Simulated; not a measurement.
## Structure search for NdCdC

Computed with an electronic-structure code, DFT PBE, scalar-relativistic, plane waves, PAW, and for the lanthanide a 4f-in-core norm-conserving potential. All cells share a 660 eV cutoff and Γ-centred k meshes spaced at most about 0.3 Å⁻¹ (about 0.25 or finer for metals, 2π included). No spin polarisation.

Energies over the elements count from the elements' standard structures at the same level, with no fitted energy shifts.

Temperature and zero-point effects are left out. The comparison covers the computed candidates alone. The k mesh leaves some 4 meV/atom of noise in the energy of each metallic cell. In P4/mmm, P-6m2 at 19.0 Å³/atom, P-6m2 at 21.9 Å³/atom an odd number of valence electrons (the lanthanide is held trivalent, its 4f shell in the core) allows no gap without spin; another valence of the lanthanide, a larger cell or a magnetic state could open one. The reference form of C is held partly by dispersion forces, which this level lacks.

Invented guesses were relaxed alike, and ends that match in structure were merged. ΔE counts from the first row. Coordination counts C atoms around Cd and Nd (those within 1.25 times the shortest such distance or 1.15 times the sum of covalent radii, 1.27 where that leaves under three; a plus sign parts nearer from farther groups; the shortest distance is added where it exceeds 1.18 times the sum of covalent radii). The ends were matched against large subsets of the Crystallography Open Database and the Materials Project, so a missing match doesn't prove that a structure is unreported.

```tsv
#	reached from	type and space group	atoms	Å³/atom	coordination	ΔE (meV/atom)	gap on mesh (eV)	in databases
1	ErCoC type (Pmmm), changed on relaxing	P4/mmm (No. 123)	3	20.4	Nd 4, Cd 2	0	0.00	no match
2	CaHI type (P4/nmm)	P4/nmm (No. 129)	6	22.3	Nd 4, Cd 4 from 3.2 Å	178	0.00	no match
3	NaMgAs type (P4/nmm)	P4/nmm (No. 129)	6	21.2	Nd 1+4, Cd 4 from 3.7 Å	255	0.00	no match
4	CeCuSi type (P-6m2)	P-6m2 (No. 187)	3	19.0	Nd 6, Cd 3	320	0.00	no match
5	EuAgSb type (P6_3/mmc)	P6_3/mmc (No. 194)	6	18.9	Nd 6, Cd 3	328	0.00	no match
6	SrBeSi type (P-6m2)	P-6m2 (No. 187)	3	21.9	Nd 6, Cd 6 from 3.2 Å	1466	0.00	no match
```

The lowest: Space group P4/mmm (No. 123), tetragonal, a = 3.720 Å, c = 4.417 Å. Nd is surrounded by 4 C at 2.63 Å, 8 Cd at 3.43 Å, 4 Nd at 3.72 Å and 2 Nd at 4.42 Å; Cd is surrounded by 2 C at 2.21 Å, 8 Nd at 3.43 Å and 4 Cd at 3.72 Å; C is surrounded by 2 Cd at 2.21 Å and 4 Nd at 2.63 Å. Its energy over the elements is +0.19 eV/atom. A positive value: parting into the elements would lower its energy. An observed structure of this formula, if there is one, may be missing.

```
Nd Cd C
1.0
     3.72047    0.00000    0.00000
     0.00000    3.72047    0.00000
     0.00000    0.00000    4.41654
Nd Cd C
1 1 1
Cartesian
  0.0000 0.0000 0.0000
  1.8602 1.8602 2.2083
  1.8602 1.8602 0.0000
```

The second: Space group P4/nmm (No. 129), tetragonal, a = 4.481 Å, c = 6.650 Å. Around Nd lie 4 C at 2.46 Å, 6 Cd at 3.32–3.42 Å and 4 Nd at 3.77 Å; around Cd lie 4 C at 3.22 Å, 6 Nd at 3.32–3.42 Å and 4 Cd at 3.76 Å; C is surrounded by 4 Nd at 2.46 Å, 4 C at 3.17 Å and 4 Cd at 3.22 Å. Counting C atoms around Cd and Nd, the first has Nd 4, Cd 2 and the second has Nd 4, Cd 4 from 3.2 Å. Shaken at random and relaxed again, row 1 came back. Cells without such a test can be saddle points. Some candidate types were left out of the draw beforehand, so a known form may be missing.

The lanthanide is trivalent by construction, without f bands, f moments or other valences. The reference runs of the other elements, and any phases without the lanthanide, used 420 eV, which shifts energies against them by under 10 meV/atom. The lanthanide's reference is the lowest of its hcp, dhcp and fcc cells.
